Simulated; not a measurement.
**Moving the functional in HgBr**

```
Hg Br
1.0
    -2.33000    2.33000    5.56000
     2.33000   -2.33000    5.56000
     2.33000    2.33000   -5.56000
Hg Br
2 2
Direct
  0.88400 0.88400 0.00000
  0.11600 0.11600 0.00000
  0.65300 0.65300 0.00000
  0.34700 0.34700 0.00000
```

Kept alike: task equation of state; k mesh 8 × 8 × 8; occupations fermi-dirac, width 0.05 eV; no spin polarisation. Program: an electronic-structure code, built-in PAW. Cutoffs run from 420 to 500 eV. The mesh is that of the run's cell of 4 atoms. No spin-orbit coupling.

| run | volume (Å³/atom) | bulk modulus (GPa) |
| --- | --- | --- |
| A | 30.934 | 38.3 |
| B | 28.568 | 47.1 |
| C | 29.903 | 39.6 |

Volume and modulus come from cells scaled at fixed shape and fractions; off cubic symmetry such a modulus can lie above the relaxed one. All rows use potentials made for PBE.

The runs differ in the functional (and the cutoff that goes with it) alone: LDA; PBEsol; r2SCAN. Which run is which?

Run A is r2SCAN; run B is LDA; run C is PBEsol. The volume runs from 28.568 (LDA) to 30.934 Å³/atom (r2SCAN). The bulk modulus runs from 38.3 (r2SCAN) to 47.1 GPa (LDA).

Wall time of the runs with 4 atoms in the input: PBEsol equation of state, 46 s; LDA equation of state, 53 s; r2SCAN equation of state, 2.1 min. They ran on 2 threads of Arm Neoverse V1. Each time covers all that its run computed. The hosts were shared, so the times are rough. The program was a development build.
